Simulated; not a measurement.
Here is the system:

AgSnF6:
```
CELL_PARAMETERS angstrom
     -0.10660    -2.60829    -4.99201
      2.62921    -4.52194     0.00000
     -2.52051    -4.52194     0.00000
ATOMIC_POSITIONS crystal
  Ag 0.00000 0.00000 0.00000
  Sn 0.50000 0.50000 0.50000
  F  0.27908 0.56310 0.87364
  F  0.72092 0.43690 0.12636
  F  0.73783 0.75132 0.41391
  F  0.26217 0.24868 0.58609
  F  0.73456 0.12349 0.74116
  F  0.26544 0.87651 0.25884
```
The run is spin-polarised.

This is the r²SCAN-relaxed structure.

All from r²SCAN (plane waves, PAW), unless another level is named. Predict the Bader charges.

Ag +1.37, Sn +2.85, F -0.73 to -0.69 e.

Space group P-1. The first step of the workflow began from a Materials Project structure, measured or hypothetical; the Crystallography Open Database files this formula in space group No. 2, but the cells were not matched. Its standing as an ambient phase is unchecked. Symmetry was held in the r²SCAN relaxation; its stability against distortions is not shown here. Magnetic state: ferromagnetic, chosen from 3 collinear starts compared on coarse meshes (ties went to the first, and starts can fall back to one state), not a proven ground state. Other orbital occupations within this spin state were not tried. No Hubbard U is applied. Spin–orbit coupling is left out wherever it is not named.

Potentials: the later of the program's two PAW sets.
